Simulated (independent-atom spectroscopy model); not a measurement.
## Data sheet for NiHg from an independent-atom model

Density 15.39 g/cm³ (from a cell in the Crystallography Open Database); formula mass 259 g/mol; mass fractions Ni 22.6 %, Hg 77.4 %.

**X-ray fluorescence.** Calculated with the Sherman equation for a thick sample under monochromatic light: primary fluorescence only, ideal detector. Only a fixed set of main lines is modelled (Kα, Kβ; from Sc Lℓ, Lη, Lα, Lβ1-4,6,15, Lγ1-3; from Gd Mα and Mβ, which are rough), and Siegbahn partners within 80 eV are merged at their weighted mean. Lines under 1 keV or 0.3 % are left out.

Conditions: 59.54 keV photons, incidence 60°, take-off 40° from the surface.

```csv
energy (keV),assignment,relative intensity,depth (μm)
2.195,"Hg Mα1,2",2.2,0.37
2.281,Hg Mβ,1.4,0.41
7.472,"Ni Kα1,2",19.0,2.0
8.265,"Ni Kβ1,3",3.3,2.5
8.722,Hg Lℓ,4.1,2.1
9.899,Hg Lα2,11.1,2.8
9.989,Hg Lα1,100.0,2.9
10.647,Hg Lη,1.9,3.4
11.481,Hg Lβ6,2.0,4.1
11.561,Hg Lβ4,17.8,4.1
11.824,Hg Lβ1,90.6,4.4
11.923,"Hg Lβ2,15",32.6,4.5
11.992,Hg Lβ3,22.1,4.5
13.830,Hg Lγ1,14.0,3.4
14.158,Hg Lγ2,3.9,3.6
14.262,Hg Lγ3,3.8,2.8
```

The depth is the 1/e sampling depth of each line in this geometry.

**Photoelectron survey.** Simulated without chemical shifts from Dirac-Slater cross sections, dipole angular factors and TPP-2M paths; analyser transmission is flat. The TPP-2M gap parameter is set to 0, which shortens the paths if the solid is an insulator. Listed are full shells bound by more than 14 eV, with kinetic energy above 150 eV and area above 1 % of the strongest (a doublet is listed only if both partners pass the cuts on binding and kinetic energy, and then whole if its stronger partner passes 1 %); Auger lines and the 2s levels of N, O and F are left out, and shallow levels are bands in real solids.

Conditions: photon energy 1253.6 eV, 54.7° between source and analyser.

```
binding energy (eV)  assignment  relative intensity
               64.5    Hg 5p3/2                 9.0
               66.2    Ni 3p3/2                12.9
               68.0    Ni 3p1/2                 6.6
               83.1    Hg 5p1/2                 3.5
               99.9    Hg 4f7/2               100.0
              104.0    Hg 4f5/2                78.1
              110.8       Ni 3s                 7.0
              127.0       Hg 5s                 3.7
              358.8    Hg 4d5/2                76.8
              378.2    Hg 4d3/2                50.9
              576.6    Hg 4p3/2                30.4
              680.2    Hg 4p1/2                 8.8
              802.2       Hg 4s                 7.3
              852.7    Ni 2p3/2                61.2
              870.0    Ni 2p1/2                30.6
             1008.6       Ni 2s                14.3
```

**Electron-excited X-ray lines.** Line intensities are computed for a thin foil, without absorption or detector efficiency. Only a fixed set of main lines is modelled (Kα, Kβ; from Sc Lℓ, Lη, Lα, Lβ1-4,6,15, Lγ1-3; from Gd Mα and Mβ, which are rough), and Siegbahn partners within 80 eV are merged at their weighted mean. Lines under 0.5 % are left out.

Conditions: 120 keV beam, spectrum up to 20 keV.

| energy (keV) | assignment | relative intensity |
| --- | --- | --- |
| 0.743 | Ni Lℓ | 4.4 |
| 0.760 | Ni Lη | 1.1 |
| 0.851 | Ni Lα1,2 | 59.4 |
| 0.868 | Ni Lβ1 | 16.3 |
| 0.940 | Ni Lβ3,4 | 3.2 |
| 2.195 | Hg Mα1,2 | 100.0 |
| 2.281 | Hg Mβ | 53.2 |
| 7.472 | Ni Kα1,2 | 58.0 |
| 8.265 | Ni Kβ1,3 | 7.9 |
| 8.722 | Hg Lℓ | 3.0 |
| 9.899 | Hg Lα2 | 5.9 |
| 9.989 | Hg Lα1 | 51.9 |
| 10.647 | Hg Lη | 0.54 |
| 11.481 | Hg Lβ6 | 0.72 |
| 11.561 | Hg Lβ4 | 2.6 |
| 11.824 | Hg Lβ1 | 20.1 |
| 11.923 | Hg Lβ2,15 | 10.9 |
| 11.992 | Hg Lβ3 | 2.9 |
| 13.830 | Hg Lγ1 | 4.0 |
| 14.158 | Hg Lγ2 | 0.66 |
| 14.262 | Hg Lγ3 | 0.81 |

**X-ray optical constants.** Computed refractive index n = 1 − δ + iβ (Henke tables, independent atoms, no near-edge structure). The attenuation length counts photoabsorption alone, and no critical angle is given where β exceeds 0.3 δ.

```
hν (eV)          δ          β  attenuation length (μm)  critical angle (°)
  91.84  7.885e-02  6.762e-02                   0.0159                   –
    230  1.187e-02  1.012e-02                   0.0424                   –
    711  2.804e-03  1.647e-03                   0.0843                   –
 1486.7  9.083e-04  2.868e-04                    0.231                   –
   2640  2.940e-04  1.278e-04                    0.293                   –
 5414.7  8.693e-05  1.345e-05                     1.35               0.755
 6930.3  5.283e-05  5.586e-06                     2.55               0.589
 8047.8  3.847e-05  3.267e-06                     3.75               0.503
17479.3  8.558e-06  8.403e-07                     6.72               0.237
  17700  8.357e-06  8.036e-07                     6.94               0.234
22162.9  5.401e-06  3.569e-07                     12.5               0.188
```

The total electron density is 3.86 per Å³.
